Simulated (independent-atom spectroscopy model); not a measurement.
**X-ray reflectivity of Bi₂Se₃ / InP**

Calculated: specular X-ray reflectivity by Parratt recursion with Névot-Croce roughness and Henke factors; no beam divergence or background; θ is the grazing angle of incidence, not 2θ. Photon energy 10000 eV; layers from the top.

| layer | density (g/cm³) | thickness (nm) | roughness of its top (nm) |
| --- | --- | --- | --- |
| Bi₂Se₃ | 6.55 | 2.38 | 0.79 |
| InP | 4.81 | substrate | 0.79 |

| θ (°) | log₁₀ R |
| --- | --- |
| 0.1 | -0.02 |
| 0.15 | -0.04 |
| 0.2 | -0.08 |
| 0.25 | -0.50 |
| 0.3 | -1.16 |
| 0.35 | -1.55 |
| 0.4 | -1.84 |
| 0.45 | -2.09 |
| 0.5 | -2.31 |
| 0.55 | -2.52 |
| 0.6 | -2.71 |
| 0.65 | -2.90 |
| 0.7 | -3.09 |
| 0.75 | -3.27 |
| 0.8 | -3.45 |
| 0.85 | -3.64 |
| 0.9 | -3.82 |
| 0.95 | -4.01 |
| 1 | -4.21 |
| 1.05 | -4.41 |
| 1.1 | -4.61 |
| 1.15 | -4.81 |
| 1.2 | -5.02 |
| 1.25 | -5.23 |
| 1.3 | -5.44 |
| 1.35 | -5.65 |
| 1.4 | -5.86 |
| 1.45 | -6.06 |
| 1.5 | -6.25 |
| 1.55 | -6.44 |
| 1.6 | -6.62 |
| 1.65 | -6.79 |
| 1.7 | -6.96 |
| 1.75 | -7.13 |
| 1.8 | -7.29 |
| 1.85 | -7.46 |
| 1.9 | -7.64 |
| 1.95 | -7.82 |
| 2 | -8.00 |
| 2.05 | -8.20 |

The reflectivity stays below one half from 0.25° on. Away from its ends the grid shows no minima deeper than 0.02 in log₁₀ R, and log₁₀ R is -8.2 at 2.05°.
